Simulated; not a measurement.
Cu₂WSe₄:
```xyz
7
Lattice="-2.8018 2.8018 6.0702 2.8018 -2.8018 6.0702 2.8018 2.8018 -6.0702" Properties=species:S:1:pos:R:3 pbc="T T T"
Cu     2.8018     0.0000     0.0000
Cu     0.0000     2.8018     0.0000
W      0.0000     0.0000     0.0000
Se    -1.4505     1.4505     7.4904
Se     1.4505     1.4505     4.6499
Se     1.4505    -1.4505     7.4904
Se     1.3512     1.3512    -1.4203
```

Relaxed with PBE. Special points in fractions of this cell's reciprocal vectors: Γ (0.000, 0.000, 0.000); X (0.000, 0.000, 0.500); P (0.250, 0.250, 0.250); N (0.000, 0.500, 0.000); M (0.500, 0.500, -0.500); S (0.303, 0.697, -0.303); S0 (-0.303, 0.303, 0.303); R (-0.107, 0.107, 0.500); G (0.500, 0.500, -0.107).

Task: List the band energies nearest the valence-band maximum at these points for DFT-PBE with PAW potentials.

Result: In eV from the valence-band maximum; about four levels below and three above (degenerate sets whole), none deeper than 8.9 eV; points with the same levels are listed once.

```json
[
 {"k": "Γ", "below": "-1.77 -0.77 -0.76 -0.76", "above": "1.24 1.64 1.82"},
 {"k": "X", "below": "-1.84 -0.59 -0.17 0.00", "above": "1.50 1.94 2.27"},
 {"k": "P", "below": "-1.84 -0.39 -0.39 0.00", "above": "1.60 1.94 2.12"},
 {"k": "N", "below": "-1.67 -1.08 -0.77 -0.31", "above": "1.39 1.69 2.01"},
 {"k": "M", "below": "-1.56 -0.87 -0.74 -0.74", "above": "1.30 1.38 1.54"},
 {"k": "S", "below": "-1.68 -1.06 -0.80 -0.34", "above": "1.38 1.65 1.92"},
 {"k": "R", "below": "-1.81 -0.63 -0.24 -0.18", "above": "1.55 1.80 2.22"}
]
```

Space group I-42m. The workflow started from a Materials Project entry (that database holds measured and hypothetical structures alike); the Crystallography Open Database copy checked does not list it. Whether it is the stable phase at ambient conditions was not checked. The PBE relaxation kept the symmetry of its start; whether a distortion lowers the energy is not shown. No spin polarisation was allowed. A crystal of weakly bound layers computed without a dispersion correction: the cell and the soft elastic constants depend strongly on that. Spin–orbit coupling is left out wherever it is not named.

Potentials: the later of the program's two PAW sets.
